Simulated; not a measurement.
InPd (CsCl type, space group No. 221) at seven volumes, plane-wave PAW PBEsol, scaled uniformly. One row is withheld.

```tsv
V (Å³/atom)	P (GPa)
15.575	16.77
16.089	10.08
16.602	4.54
17.116	0.00
17.629	-3.70
18.143	-6.68
18.656	?
```

**Question.** Fit the shown pressures and predict the withheld one.

**Answer.** Third-order Birch–Murnaghan: P = (3/2)B₀(x^(7/2) − x^(5/2))[1 + (3/4)(B′ − 4)(x − 1)] with x = (V₀/V)^(2/3). Least squares on the six rows gives V₀ = 17.118 Å³/atom, B₀ = 135.9 GPa, B′ = 5.68. At V = 18.656, x = 0.9443 and P = -9.15 GPa. The run itself gave -9.03 GPa.

Space group Pm-3m (CsCl type). Symmetry was held in the PBEsol relaxation. No spin polarisation was allowed.

Potentials: the earlier of the program's two PAW sets. The files were generated under PBE; for other functionals the program regenerates the frozen cores, and for LDA and PBEsol the local potential too.
